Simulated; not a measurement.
According to the unnamed program at the r²SCAN+D4 level (PAW), Li in the nearly bcc (W type) structure (I-43d) relaxes to a = 6.945 Å. Li has 8 nearest neighbours from 3.01 Å (cubic).

Electronic character: metallic (no gap).

The cell lies within 0.08 Å of space group Im-3m (bcc (W type)), so the lower symmetry may be a remainder of the relaxation. The r²SCAN+D4 relaxation kept the symmetry of its start. The pairwise dispersion correction was not fitted to metals.

Potentials: the later of the program's two PAW sets.
